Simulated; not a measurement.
CdS (P6_3mc) was relaxed and computed twice (plane waves, PAW), once with HSE06 and once with PBE.

```json
[
 {"": "cell", "run 1": "a = b = 4.1925 Å, c = 20.5168 Å, α = β = 90.00°, γ = 120.00°", "run 2": "a = b = 4.1647 Å, c = 20.3659 Å, α = β = 90.00°, γ = 120.00°"},
 {"": "gap (eV)", "run 1": "1.06", "run 2": "2.12"},
 {"": "B₀ by P(V) fit (GPa)", "run 1": "53.3", "run 2": "59.4"}
]
```

Task: Which run used which functional?

Result: Run 1 is PBE, run 2 is HSE06.

Built on a structure type that need not be the filed one of that space group: CdS, P6_3mc (Pearson symbol hP12). Not the usual ambient phase: CdS, P6_3mc (Pearson symbol hP12). All cells were relaxed under the symmetry of their starts (and spin orders); stability against distortions was not tested throughout. Spin–orbit coupling is left out wherever it is not named.

Potentials: the later of the program's two PAW sets.

The program is a plane-wave DFT code.
